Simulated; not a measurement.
Task: La$_{3}$Tl (Cu3Au type, Pm-3m) is relaxed with r²SCAN in a plane-wave PAW code. What lattice parameters of the conventional cell result?

Result: a = 5.069 Å.

The workflow started from an entry of the Crystallography Open Database (COD). Whether it is the stable phase at ambient conditions was not checked. Symmetry was held in the r²SCAN relaxation; whether a distortion lowers the energy is not shown. Scalar-relativistic: spin–orbit coupling is off unless named, which matters more the heavier the elements.

Potentials: the later of the program's two PAW sets.
